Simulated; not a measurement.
The relaxed structure here is a generated cell of BeTe: the first start was made by a random draw of sites in a space group, and the end was not matched to a known phase here, so it may be hypothetical.

The end point of a relaxation of BeTe. All values below come from r2SCAN (plane waves to 500 eV, PAW, scalar-relativistic).

```
CELL_PARAMETERS angstrom
      5.19999     0.00000     0.00000
     -2.60000     4.50333     0.00000
      0.00000     0.00000     5.05501
ATOMIC_POSITIONS crystal
  Be 0.33333 0.66667 0.00000
  Be 0.66667 0.33333 0.00000
  Be 0.00000 0.00000 0.50000
  Te 0.00000 0.00000 0.00000
  Te 0.33333 0.66667 0.50000
  Te 0.66667 0.33333 0.50000
```

Q: Determine the symmetry and give the standard cell with its independent sites.

A: Space group P6/mmm (No. 191); a = 5.200 Å, b = 5.200 Å, c = 5.055 Å, α = 90.00°, β = 90.00°, γ = 120.00°

| atom | site | symmetry | x | y | z |
|---|---|---|---|---|---|
| Be | 2c | -6m2 | 0.3333 | 0.6667 | 0.0000 |
| Be | 1b | 6/mmm | 0.0000 | 0.0000 | 0.5000 |
| Te | 1a | 6/mmm | 0.0000 | 0.0000 | 0.0000 |
| Te | 2d | -6m2 | 0.3333 | 0.6667 | 0.5000 |

Q: Give the shortest distances between elements (the closest pairs, up to four, under 3.6 Å).

A: Be–Te 2.53 Å; Be–Be 3.00 Å; Te–Te 3.00 Å.

- Volume per atom = 19.73 Å³
- Band gap = no gap (metallic)
- Density of states at the Fermi level = about 0.35 states/eV/atom (0.05 eV Fermi–Dirac broadening, 10×10×9 k-mesh)

No spin polarisation in the result.

The run could not lose the symmetry of its start: the end is stationary, and may be a saddle point rather than a minimum.
